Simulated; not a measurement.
HfGe2N4:
```
CELL_PARAMETERS angstrom
      3.16488     0.00000     0.00000
     -1.58244     2.74087     0.00000
      0.00000     0.00000    41.00000
ATOMIC_POSITIONS crystal
  N  0.33333 0.66667 0.41154
  Ge 0.66667 0.33333 0.42561
  N  0.66667 0.33333 0.47141
  Hf 0.00000 0.00000 0.50000
  N  0.33333 0.66667 0.52859
  Ge 0.33333 0.66667 0.57439
  N  0.66667 0.33333 0.58846
```
The layer is periodic in x and y and isolated along z.

Relaxed with PBE. Special points in fractions of this cell's reciprocal vectors: Γ (0.000, 0.000, 0.000); M (0.500, 0.000, 0.000); K (0.333, 0.333, 0.000).

Q: List the band energies nearest the valence-band maximum at these points for PBE in a plane-wave PAW code.

A: In eV from the valence-band maximum; about four levels below and three above (degenerate sets whole), none deeper than 8.9 eV; points with the same levels are listed once.

```json
[
 {"k": "Γ", "below": "-2.04 -0.96 0.00 0.00", "above": "1.18 1.83 3.84 3.84"},
 {"k": "M", "below": "-2.41 -1.52 -0.67 -0.63", "above": "1.37 3.13 3.79"},
 {"k": "K", "below": "-3.14 -1.26 -1.15 -1.15", "above": "4.08 4.46 4.46"}
]
```

Space group P-3m1 (MA2Z4 (octahedral core, outer Z over the far inner Z)-type). The layer was typed in or built on a layer type; whether it exists free-standing was not checked. Symmetry was held in the PBE relaxation; whether a distortion lowers the energy is not shown. No spin polarisation was allowed. Spin–orbit coupling is left out wherever it is not named.

Potentials: the later of the program's two PAW sets.
